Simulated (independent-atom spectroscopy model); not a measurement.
Calculated with the Sherman equation for a thick sample under monochromatic light: primary fluorescence only, ideal detector. Only a fixed set of main lines is modelled (Kα, Kβ; from Sc Lℓ, Lη, Lα, Lβ1-4,6,15, Lγ1-3; from Gd Mα and Mβ, which are rough), and Siegbahn partners within 80 eV are merged at their weighted mean. Lines under 1 keV or 0.3 % are left out. Conditions: 8.048 keV photons, incidence 45°, take-off 45° from the surface.

Problem. Every element of the compound shows at least one peak. Which elements are present, and in what ratio?

```csv
energy (keV),relative intensity
1.012,0.59
2.050,100.0
2.127,49.9
```

Solution. ZnPt₃. Assignments: 1.012 Zn Lα1,2, 2.050 Pt Mα1,2, 2.127 Pt Mβ. In a thick sample the intensity ratios also depend on absorption in the matrix, so the composition follows only by matching a full calculation.
